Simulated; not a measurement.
Input file for the unnamed code:

Unnamed-code input:
```yaml
crystal:
  lattice:
    - [10.3323444896, 0.0, 0.0]
    - [0.0, 10.3323444896, 0.0]
    - [0.0, 0.0, 5.1333075936]
  atoms:
    - { symbol: Ta, position: [0.590047541, 0.9081852496, 0.004511136] }
    - { symbol: Ta, position: [0.5918147504, 0.090047541, 0.504511136] }
    - { symbol: Ta, position: [0.409952459, 0.0918147504, 0.004511136] }
    - { symbol: Ta, position: [0.4081852496, 0.909952459, 0.504511136] }
    - { symbol: Ta, position: [0.909952459, 0.5918147504, 0.495488864] }
    - { symbol: Ta, position: [0.9081852496, 0.409952459, 0.995488864] }
    - { symbol: Ta, position: [0.090047541, 0.4081852496, 0.495488864] }
    - { symbol: Ta, position: [0.0918147504, 0.590047541, 0.995488864] }
    - { symbol: Ta, position: [0.002045765, 0.8508097039, 0.7463459891] }
    - { symbol: Ta, position: [0.6491902961, 0.502045765, 0.2463459891] }
    - { symbol: Ta, position: [0.997954235, 0.1491902961, 0.7463459891] }
    - { symbol: Ta, position: [0.3508097039, 0.497954235, 0.2463459891] }
    - { symbol: Ta, position: [0.497954235, 0.6491902961, 0.7536540109] }
    - { symbol: Ta, position: [0.8508097039, 0.997954235, 0.2536540109] }
    - { symbol: Ta, position: [0.502045765, 0.3508097039, 0.7536540109] }
    - { symbol: Ta, position: [0.1491902961, 0.002045765, 0.2536540109] }
    - { symbol: Ta, position: [0.200207787, 0.2959418039, 0.9981010492] }
    - { symbol: Ta, position: [0.2040581961, 0.700207787, 0.4981010492] }
    - { symbol: Ta, position: [0.799792213, 0.7040581961, 0.9981010492] }
    - { symbol: Ta, position: [0.7959418039, 0.299792213, 0.4981010492] }
    - { symbol: Ta, position: [0.299792213, 0.2040581961, 0.5018989508] }
    - { symbol: Ta, position: [0.2959418039, 0.799792213, 0.0018989508] }
    - { symbol: Ta, position: [0.700207787, 0.7959418039, 0.5018989508] }
    - { symbol: Ta, position: [0.7040581961, 0.200207787, 0.0018989508] }
    - { symbol: As, position: [0.0041562434, 0.7933398887, 0.2460236933] }
    - { symbol: As, position: [0.7066601113, 0.5041562434, 0.7460236933] }
    - { symbol: As, position: [0.9958437566, 0.2066601113, 0.2460236933] }
    - { symbol: As, position: [0.2933398887, 0.4958437566, 0.7460236933] }
    - { symbol: As, position: [0.4958437566, 0.7066601113, 0.2539763067] }
    - { symbol: As, position: [0.7933398887, 0.9958437566, 0.7539763067] }
    - { symbol: As, position: [0.5041562434, 0.2933398887, 0.2539763067] }
    - { symbol: As, position: [0.2066601113, 0.0041562434, 0.7539763067] }
kpoints:
  mp_grid: { grid: [4, 4, 8] }
hamiltonian:
  xc: r2scan
  pseudopotentials: { kind: paw }
scf:
  occupations: { method: gaussian, width: 0.05 }
relax:
  f_tol: 0.01
  max_steps: 60
  cell: { stress_tol: 0.015 }
output: { eigenvalues: true }
```

Output (shortened):

```
Relaxation: its limit of steps is 60 (relax.max_steps)
Pseudopotentials: kind: paw
Pseudopotential: Ta, paw, valence charge 13
Pseudopotential: As, paw, valence charge 15
Functional definition: r2SCAN
Crystal: 32 atoms, lattice volume = 548.018 Å³
Basis set: ecut = 500 eV, 13935 PW (Γ), exchange–correlation on 320×320×160 points (64 copies of the dense FFT grid, shifted against one another)
Bands: 260, of which v1, the nominal top of the filled ones, is band 216 counted from 1 (215 counted from 0)
Symmetry: 8 space group operations
Space group: P42/n (ITA 86), of the structure as read, at distance tolerance 8.2e-5 Å
k-points: 30 of 128
PAW frozen core: Ta, regenerated for the run's functional
PAW frozen core: As, regenerated for the run's functional
Initial wavefunctions: pseudopotential atomic-orbital guess
Eigensolver: davidson
Functional: x = r2scan, c = r2scan; τ floored in thin density (d = 2e-4 eV/Å³)
all-band conjugate gradients solve this SCF's bands
SCF 1 converged in 9 iterations: F = -277593.173310 eV  dr2 = 1.08e-8
relax step   1: F+E_penalty+E_count = -277593.17331021 eV  Δ(F+E_penalty+E_count) = +0.000e0 eV  max|allowed force component| = 1.172e-2 eV/Å  Δτ_max = 0.0000 Å  P = +0.031 GPa  Ω = 548.018 Å³  (9 SCF iters, dr2 threshold 1.00e-7 eV, accepted)
density extrapolation: transplant  |δρ|_rms = 4.486e-2 e/Å³  SAD shift = 6.443e-3 e/Å³
Crystal: 32 atoms, lattice volume = 548.214 Å³
Initial density: handed on by an earlier stage of this run
Initial wavefunctions: those handed on with the density
SCF 2 converged in 7 iterations: F = -277593.172955 eV  dr2 = 5.27e-9
relax step   2: F+E_penalty+E_count = -277593.17295462 eV  Δ(F+E_penalty+E_count) = +3.556e-4 eV  max|allowed force component| = 2.544e-2 eV/Å  Δτ_max = 0.0025 Å  P = -0.045 GPa  Ω = 548.214 Å³  energy of the carried Pulay correction = -6.989e-5 eV  (7 SCF …
density extrapolation: transplant  |δρ|_rms = 4.486e-2 e/Å³  SAD shift = 3.052e-3 e/Å³
Crystal: 32 atoms, lattice volume = 548.117 Å³
SCF 3 converged in 9 iterations: F = -277593.173394 eV  dr2 = 1.80e-11
relax step   3: F+E_penalty+E_count = -277593.17339429 eV  Δ(F+E_penalty+E_count) = -8.408e-5 eV  max|allowed force component| = 2.964e-3 eV/Å  Δτ_max = 0.0011 Å  P = -0.007 GPa  Ω = 548.117 Å³  energy of the carried Pulay correction = -3.536e-5 eV  (9 SCF iters, accepted)
Crystal: 32 atoms, lattice volume = 548.117 Å³
Initial wavefunctions: pseudopotential atomic-orbital guess (no wavefunctions were taken with the density)
SCF 4 converged in 4 iterations: F = -277593.173432 eV  dr2 = 8.70e-13
relax step   4: F+E_penalty+E_count = -277593.17343222 eV  Δ(F+E_penalty+E_count) = -3.792e-5 eV  max|allowed force component| = 2.964e-3 eV/Å  Δτ_max = 0.0000 Å  P = -0.007 GPa  Ω = 548.117 Å³  stress off target by 6.78e-3 GPa  SCF on the basis re-selected …
SCF converged after 4 iterations
Stability not checked: this state was not tested for a lower state beside it, because too few of the mixer's solves of this state at the end of the SCF gave a …
Free energy (F): -277593.173432 eV
Harris-Foulkes:  -277593.173432 eV  (|F-HF|=0.00e0)
Internal energy: -277593.156110 eV  (E = F + TS)
E sigma→0 (E₀):  -277593.164771 eV
Entropy (-TS):   -0.017322 eV (-0.541 meV/atom)
Fermi energy:    18.884468 eV
--- Per-component energies (eV) ---
  E_band       = -3971.093019
  E_kinetic    = 9664.731742
  E_local      = -24549.149329  (includes V_loc(G=0)·N_el)
  E_nonlocal   = -5001.116297
  E_hartree    = 11399.692676
  E_xc         = -5519.170311
  E_vxc        = -6031.246386  (∫ρ·V_xc dr)
  E_paw        = -216949.096728  (= ΣΔE_a)
  E_vpaw       = -1157.681384  (= ΣTr[D̂ρ^β])
  E_aug_tail   = 0.001940  (compensation charges beyond the density's cutoff)
  E_vtau       = 303.981425  (kinetic-family band-sum trace: ∫τ·v_τ [+ j·A + Jᵃ·Aᵃ] dr)
  E_ewald      = -46609.239815
  E_core_change = -29.809988  (= ΣΔE_core)
  E_smearing   = -0.017322  (= −TS)
  E_closure    =  0.000000  (closes the sum)
  Σ components = -277593.173432   (vs F -277593.173432, Δ=0.00e0)
--- Forces (eV/Å), atoms counted from 1 ---
  atom   1  Ta     0.00116684    -0.00187467     0.00019727
  atom   2  Ta     0.00187467     0.00116684     0.00019727
  atom   3  Ta    -0.00116684     0.00187467     0.00019727
  atom   4  Ta    -0.00187467    -0.00116684     0.00019727
  atom   5  Ta    -0.00116684     0.00187467    -0.00019727
  atom   6  Ta    -0.00187467    -0.00116684    -0.00019727
  atom   7  Ta     0.00116684    -0.00187467    -0.00019727
  atom   8  Ta     0.00187467     0.00116684    -0.00019727
  atom   9  Ta     0.00101954    -0.00040166     0.00036699
  atom  10  Ta     0.00040166     0.00101954     0.00036699
  atom  11  Ta    -0.00101954     0.00040166     0.00036699
  atom  12  Ta    -0.00040166    -0.00101954     0.00036699
  atom  13  Ta    -0.00101954     0.00040166    -0.00036699
  atom  14  Ta    -0.00040166    -0.00101954    -0.00036699
  atom  15  Ta     0.00101954    -0.00040166    -0.00036699
  atom  16  Ta     0.00040166     0.00101954    -0.00036699
  atom  17  Ta     0.00019983    -0.00040206     0.00117916
  atom  18  Ta     0.00040206     0.00019983     0.00117916
  atom  19  Ta    -0.00019983     0.00040206     0.00117916
  atom  20  Ta    -0.00040206    -0.00019983     0.00117916
  atom  21  Ta    -0.00019983     0.00040206    -0.00117916
  atom  22  Ta    -0.00040206    -0.00019983    -0.00117916
  atom  23  Ta     0.00019983    -0.00040206    -0.00117916
  atom  24  Ta     0.00040206     0.00019983    -0.00117916
  atom  25  As    -0.00296408    -0.00018132     0.00110095
  atom  26  As     0.00018132    -0.00296408     0.00110095
  atom  27  As     0.00296408     0.00018132     0.00110095
  atom  28  As    -0.00018132     0.00296408     0.00110095
  atom  29  As     0.00296408     0.00018132    -0.00110095
  atom  30  As    -0.00018132     0.00296408    -0.00110095
  atom  31  As    -0.00296408    -0.00018132    -0.00110095
  atom  32  As     0.00018132    -0.00296408    -0.00110095
  max |Σ_I F_I| component: 3.42e-18 eV/Å
--- Stress (GPa, compression-positive) ---
       -0.006597       0.000000       0.000000
        0.000000      -0.006597       0.000000
        0.000000       0.000000      -0.006782
  P = ⅓ Tr σ = -0.0067 GPa (-0.067 kbar)
  The stress holds the Pulay correction. Without it, at fixed plane waves, as pw.x and ABINIT print it: P = -0.0638 GPa
  The stress includes an estimate of the error left by incomplete SCF convergence (largest component  0.0000 GPa …
--- Band table (eV; the first three rows and the last of 30) ---
  k-point 0: bands = ["-51.0106", "-51.0070", "-50.9954", "-50.9934", "-50.9911", "-50.9911", "-50.9902", "-50.9902", "-50.7847", "-50.7843", "-50.7830", "-50.7830", "-50.7409", "-50.7409", "-50.7402", "-50.7402", "-50.6700", "-50.6664", "-50.6441", …
  k-point 1: bands = ["-51.0100", "-51.0066", "-50.9959", "-50.9941", "-50.9913", "-50.9913", "-50.9900", "-50.9900", "-50.7829", "-50.7825", "-50.7813", "-50.7813", "-50.7424", "-50.7422", "-50.7417", "-50.7417", "-50.6693", "-50.6658", "-50.6452", …
  k-point 2: bands = ["-51.0080", "-51.0053", "-50.9971", "-50.9958", "-50.9915", "-50.9915", "-50.9897", "-50.9897", "-50.7778", "-50.7774", "-50.7765", "-50.7765", "-50.7467", "-50.7462", "-50.7460", "-50.7460", "-50.6670", "-50.6638", "-50.6481", …
  k-point 29: bands = ["-51.0032", "-51.0019", "-51.0012", "-50.9997", "-50.9906", "-50.9906", "-50.9906", "-50.9906", "-50.7637", "-50.7628", "-50.7628", "-50.7614", "-50.7607", "-50.7598", "-50.7598", "-50.7582", "-50.6573", "-50.6573", "-50.6572", …
  band table: 260 of 260 bands, residual norms ≤ 1.0e-3 eV
--- Relaxed structure (3 steps of the walk, 2 accepted, 1 SCFs on fresh bases) ---
  F+E_penalty+E_count = -277593.17343222 eV   max|allowed force component| = 2.964e-3 eV/Å   (the final SCF, on the basis selected at the relaxed cell)
to start a new deck from the relaxed geometry:
  cell:  # Å, volume = 548.1174 Å³
    - [10.333681726231577, 0.0, 0.0]
    - [0.0, 10.333681726231577, 0.0]
    - [0.0, 0.0, 5.132907584445684]
  atoms:
    - { symbol: Ta, position: [0.590039906627343, 0.9082646603635388, 0.004439707481919756] }
    - { symbol: Ta, position: [0.591735339636461, 0.090039906627343, 0.5044397074819197] }
    - { symbol: Ta, position: [0.409960093372657, 0.09173533963646116, 0.004439707481919756] }
    - { symbol: Ta, position: [0.40826466036353887, 0.9099600933726568, 0.5044397074819197] }
    - { symbol: Ta, position: [0.9099600933726568, 0.591735339636461, 0.4955602925180802] }
    - { symbol: Ta, position: [0.9082646603635388, 0.409960093372657, 0.9955602925180803] }
    - { symbol: Ta, position: [0.090039906627343, 0.40826466036353887, 0.4955602925180802] }
    - { symbol: Ta, position: [0.09173533963646116, 0.590039906627343, 0.9955602925180803] }
    - { symbol: Ta, position: [0.001981541335630601, 0.850759661083763, 0.7464832177641835] }
    - { symbol: Ta, position: [0.6492403389162369, 0.5019815413356306, 0.24648321776418344] }
    - { symbol: Ta, position: [0.9980184586643691, 0.14924033891623686, 0.7464832177641835] }
    - { symbol: Ta, position: [0.3507596610837631, 0.49801845866436933, 0.24648321776418344] }
    - { symbol: Ta, position: [0.49801845866436933, 0.6492403389162369, 0.7535167822358165] }
    - { symbol: Ta, position: [0.850759661083763, 0.9980184586643691, 0.2535167822358166] }
    - { symbol: Ta, position: [0.5019815413356306, 0.3507596610837631, 0.7535167822358165] }
    - { symbol: Ta, position: [0.14924033891623686, 0.001981541335630601, 0.2535167822358166] }
    - { symbol: Ta, position: [0.2002845771417976, 0.2959543581628905, 0.9981298377040174] }
    - { symbol: Ta, position: [0.20404564183710944, 0.7002845771417976, 0.4981298377040174] }
    - { symbol: Ta, position: [0.7997154228582022, 0.7040456418371094, 0.9981298377040174] }
    - { symbol: Ta, position: [0.7959543581628904, 0.2997154228582023, 0.4981298377040174] }
    - { symbol: Ta, position: [0.2997154228582023, 0.20404564183710944, 0.5018701622959826] }
    - { symbol: Ta, position: [0.2959543581628905, 0.7997154228582022, 0.0018701622959825586] }
    - { symbol: Ta, position: [0.7002845771417976, 0.7959543581628904, 0.5018701622959826] }
    - { symbol: Ta, position: [0.7040456418371094, 0.2002845771417976, 0.0018701622959825586] }
    - { symbol: As, position: [0.004082200936473879, 0.793313764154219, 0.24613967011118665] }
    - { symbol: As, position: [0.7066862358457808, 0.5040822009364738, 0.7461396701111866] }
    - { symbol: As, position: [0.9959177990635262, 0.20668623584578094, 0.24613967011118665] }
    - { symbol: As, position: [0.293313764154219, 0.495917799063526, 0.7461396701111866] }
    - { symbol: As, position: [0.495917799063526, 0.7066862358457808, 0.2538603298888134] }
    - { symbol: As, position: [0.793313764154219, 0.9959177990635262, 0.7538603298888134] }
    - { symbol: As, position: [0.5040822009364738, 0.293313764154219, 0.2538603298888134] }
    - { symbol: As, position: [0.20668623584578094, 0.004082200936473879, 0.7538603298888134] }
```

Cost: around 27 core-minutes (rough) on shared cores.

Space group P4_2/n. The workflow started from a Materials Project entry (that database holds measured and hypothetical structures alike); the Crystallography Open Database copy checked does not list it. Its standing as an ambient phase is unchecked. Symmetry was held in the r²SCAN relaxation; its stability against distortions is not shown here. The run is not spin-polarised. Spin–orbit coupling is left out wherever it is not named.

Potentials: the later of the program's two PAW sets.

The unnamed code is a plane-wave DFT program.
